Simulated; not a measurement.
**Property card for CdIn2O4**

CdIn$_{2}$O$_{4}$:
```yaml
crystal:
  lattice:
    - [0.00000, 4.54630, 4.54630]
    - [4.54630, 0.00000, 4.54630]
    - [4.54630, 4.54630, 0.00000]
  atoms:
    - { symbol: In, position: [0.12500, 0.12500, 0.12500] }
    - { symbol: In, position: [0.62500, 0.12500, 0.12500] }
    - { symbol: In, position: [0.12500, 0.12500, 0.62500] }
    - { symbol: In, position: [0.12500, 0.62500, 0.12500] }
    - { symbol: O, position: [0.36246, 0.36246, 0.36246] }
    - { symbol: O, position: [0.33739, 0.88754, 0.88754] }
    - { symbol: O, position: [0.36246, 0.36246, 0.91261] }
    - { symbol: O, position: [0.88754, 0.33739, 0.88754] }
    - { symbol: O, position: [0.91261, 0.36246, 0.36246] }
    - { symbol: O, position: [0.88754, 0.88754, 0.88754] }
    - { symbol: O, position: [0.36246, 0.91261, 0.36246] }
    - { symbol: O, position: [0.88754, 0.88754, 0.33739] }
    - { symbol: Cd, position: [0.50000, 0.50000, 0.50000] }
    - { symbol: Cd, position: [0.75000, 0.75000, 0.75000] }
```

Space group Fd-3m (No. 227), spinel; conventional cell a = b = c = 9.0926 Å, α = β = γ = 90.00°.

Method: LDA in a plane-wave PAW code. Structure relaxed to zero pressure with the same functional. Other levels are named where they apply.

### Cell and energy

```json
{
  "volume_per_atom": "13.42 Å³",
  "density": "7.18 g/cm³",
  "Formation energy from the elements (no fitted shifts)": "-1.55 eV/atom"
}
```

### Electronic structure

```json
{
  "band_gap": "1.07 eV (indirect)",
  "valence_band_maximum": "at L",
  "conduction_band_minimum": "at Γ",
  "smallest_direct_gap_on_the_standard_path": "1.12 eV",
  "electron_effective_mass": "0.17 mₑ (isotropic)"
}
```

### Mechanics

```json
{
 "Bulk modulus (Birch–Murnaghan fit)": "155 GPa",
 "Pressure derivative B′": "4.8"
}
```

The LDA relaxation kept the symmetry of its start. The references are the lowest solids computed at this level, not always the standard phases (solids in place of the gases). Spin–orbit coupling is left out wherever it is not named.

Potentials: the later of the program's two PAW sets.
